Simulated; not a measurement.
Pa: reading a single point

```
Pa
1.0
     1.66151    2.87782    0.00000
    -1.66151    2.87782    0.00000
     0.00000    0.00000   10.76107
Pa
4
Cartesian
  0.0000 0.0000 0.0000
  0.0000 0.0000 5.3805
  0.0000 1.9185 8.0708
  0.0000 3.8371 2.6903
```

Single point with r2SCAN, no spin polarisation. Cutoff 500 eV, PAW datasets, 12×12×3 Γ-centred k mesh, fermi-dirac filling (width 0.1 eV).

Stress: The pressure is -2.1 GPa (compression positive), so with the atoms held at these fractions the cell would first shrink. The principal stresses -4.9, -4.9, 3.6 GPa differ, so its shape would change too.
Contacts: Pa–Pa at 3.30 Å: least valence density 0.17 e/Å³ and ELF 0.31 there. Both are smooth PAW fields, read partly inside the augmentation spheres.
At the Fermi level: It is a metal, with about 7.8 states/eV a cell as the mean within 0.25 eV of the Fermi level, mostly Pa f (66 %) and Pa d (26 %).

Origin: a known structure type with other elements, at an estimated volume, so it need not be a known compound. Caveats: many states at the Fermi level without spin polarisation, so a magnetic state may lie lower.

The run behind this (4 atoms in its input) took 57 s on one thread (processor not recorded). The program was a development build.
